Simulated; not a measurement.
An input:

Input:
```yaml
crystal:
  lattice:
    - [5.6817650049, 0.0, 0.0]
    - [0.0, 5.6817650049, 0.0]
    - [0.0, 0.0, 5.6817650049]
  atoms:
    - { symbol: Hf, position: [0.679775432, 0.820224568, 0.179775432] }
    - { symbol: Hf, position: [0.820224568, 0.179775432, 0.679775432] }
    - { symbol: Hf, position: [0.179775432, 0.679775432, 0.820224568] }
    - { symbol: Hf, position: [0.320224568, 0.320224568, 0.320224568] }
    - { symbol: S, position: [0.918889679, 0.418889679, 0.081110321] }
    - { symbol: S, position: [0.581110321, 0.581110321, 0.581110321] }
    - { symbol: S, position: [0.418889679, 0.081110321, 0.918889679] }
    - { symbol: S, position: [0.081110321, 0.918889679, 0.418889679] }
    - { symbol: O, position: [0.4047169318, 0.5952830682, 0.0952830682] }
    - { symbol: O, position: [0.0952830682, 0.4047169318, 0.5952830682] }
    - { symbol: O, position: [0.9047169318, 0.9047169318, 0.9047169318] }
    - { symbol: O, position: [0.5952830682, 0.0952830682, 0.4047169318] }
kpoints:
  mp_grid: { grid: [5, 5, 5] }
hamiltonian:
  xc: r2scan
  pseudopotentials: { paw: { folder: ./paw }, kind: paw }
scf:
  occupations: { method: gaussian, width: 0.01 }
relax:
  f_tol: 0.002
  max_steps: 60
  cell: { stress_tol: 0.015 }
output: { eigenvalues: true }
```

**Question.** How many symmetry operations and irreducible k-points will the run report?

**Answer.** 12 operations, 11 of 125 k-points.

**Question.** With a cutoff of 500 eV, how many plane waves at Γ?

**Answer.** 4697.

It took very roughly 100 core-seconds on shared server cores.

Space group P2_13. The first step of the workflow began from a Materials Project structure, measured or hypothetical; the Crystallography Open Database copy checked does not list it. Its standing as an ambient phase is unchecked. The r²SCAN relaxation kept the symmetry of its start; whether a distortion lowers the energy is not shown. The run is not spin-polarised. Scalar-relativistic: spin–orbit coupling is off unless named, which matters more the heavier the elements.

Potentials: the earlier of the program's two PAW sets. The files were generated under PBE; for other functionals the program regenerates the frozen cores, and for LDA and PBEsol the local potential too.

The program is a plane-wave DFT code.
